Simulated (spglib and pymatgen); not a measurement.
Space group P4/mmm (No. 123); a = b = 7.432 Å, c = 4.332 Å, α = β = γ = 90.00°

```csv
atom,site,symmetry,x,y,z
K,2e,mmm.,0.0000,0.5000,0.5000
Pd,1a,4/mmm,0.0000,0.0000,0.0000
Br,4j,m.2m,0.2340,0.2340,0.0000
```

All K atoms are moved by 0.15 Å along [010], the rest is kept.

Q: Which space group has the crystal after this change?

A: Orthorhombic, point group mm2 (order 4, from 16), Pearson symbol oP7. Sites in one of the equivalent settings:

Space group Pmm2 (No. 25); a = 4.3321 Å, b = 7.4324 Å, c = 7.4324 Å, α = 90.00°, β = 90.00°, γ = 90.00°

```tsv
atom	site	symmetry	x	y	z
K	1c	mm2	0.5000	0.0000	0.5202
K	1d	mm2	0.5000	0.5000	0.0202
Pd	1a	mm2	0.0000	0.0000	0.0000
Br	2g	m..	0.0000	0.7660	0.7660
Br	2g	m..	0.0000	0.2340	0.2340
```

Structure: Materials Project mp-27138, relaxed with DFT. Analysis: spglib and pymatgen, 0.01 Å.
